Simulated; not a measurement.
# Computed properties of CaCl₂

CaCl2:
```cif
data_Ca2Cl4
_chemical_formula_sum 'Ca2 Cl4'
_space_group_name_H-M_alt 'P42/mnm'
_space_group_IT_number 136
_space_group_name_Hall '-P 4n 2n'
_cell_length_a 6.40366
_cell_length_b 6.40366
_cell_length_c 4.16587
_cell_angle_alpha 90.000
_cell_angle_beta 90.000
_cell_angle_gamma 90.000
loop_
_atom_site_label
_atom_site_type_symbol
_atom_site_symmetry_multiplicity
_atom_site_Wyckoff_symbol
_atom_site_fract_x
_atom_site_fract_y
_atom_site_fract_z
_atom_site_occupancy
Ca1 Ca 2 a 0.00000 0.00000 0.00000 1
Cl1 Cl 4 f 0.30296 0.30296 0.00000 1
```

Space group P4_2/mnm (No. 136), rutile; conventional cell a = 6.404 Å, b = 6.404 Å, c = 4.166 Å, α = 90.00°, β = 90.00°, γ = 90.00°.

Method: DFT-r²SCAN with PAW potentials. Structure relaxed to zero pressure with the same functional. Other levels are named where they apply.

### Cell and energy

```yaml
volume_per_atom: 28.47 Å³
density: 2.16 g/cm³
Formation energy from the elements (no fitted shifts): -2.67 eV/atom
```

### Electronic structure

```yaml
band_gap: 5.92 eV (direct)
valence_band_maximum: at Γ
conduction_band_minimum: at Γ
electron_effective_mass: 0.64, 1.1, 1.1 mₑ (principal values)
hole_effective_mass: 2.0, 2.0, 2.4 mₑ (principal values)
HSE06 gap on the r²SCAN cell: 6.90 eV
```

### Mechanics

```yaml
Bulk modulus (Birch–Murnaghan fit): 35.3 GPa
Pressure derivative B′: 4.8
```

### Charges

```yaml
bader_charges: Ca +1.62, Cl -0.81 e
```

The workflow started from a Materials Project entry (that database holds measured and hypothetical structures alike); the Crystallography Open Database copy checked does not list it. COD files the formula under space group No. 58. Whether it is the stable phase at ambient conditions was not checked. The r²SCAN relaxation kept the symmetry of its start; whether a distortion lowers the energy is not shown. The references are the lowest solids computed at this level, not always the standard phases (solids in place of the gases).

Potentials: the later of the program's two PAW sets.
